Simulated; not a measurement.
MgSe:
```yaml
crystal:
  lattice:
    - [0.00000, 2.75414, 2.75414]
    - [2.75414, 0.00000, 2.75414]
    - [2.75414, 2.75414, 0.00000]
  atoms:
    - { symbol: Mg, position: [0.00000, 0.00000, 0.00000] }
    - { symbol: Se, position: [0.50000, 0.50000, 0.50000] }
```

Relaxed with PBE. Special points in fractions of this cell's reciprocal vectors: Γ (0.000, 0.000, 0.000); X (0.500, 0.000, 0.500); U (0.625, 0.250, 0.625); K (0.375, 0.375, 0.750); L (0.500, 0.500, 0.500); W (0.500, 0.250, 0.750).

Q: List the band energies nearest the valence-band maximum at these points for PBE in a plane-wave PAW code.

A: In eV from the valence-band maximum; about four levels below and three above (degenerate sets whole), none deeper than 8.9 eV; points with the same levels are listed once.

```tsv
k	below	above
Γ	0.00 0.00 0.00	2.40 7.43 7.43 7.43
X	-4.09 -1.71 -1.71	1.77 4.06 11.45
U	-3.61 -3.21 -1.37	3.02 6.25 8.82
L	-4.77 -0.55 -0.55	3.80 6.08 6.08
W	-3.17 -3.17 -2.46	4.43 6.89 7.53 7.53
```

Space group Fm-3m (rock salt). Symmetry was held in the PBE relaxation. Spin–orbit coupling is left out wherever it is not named.

Potentials: the later of the program's two PAW sets.
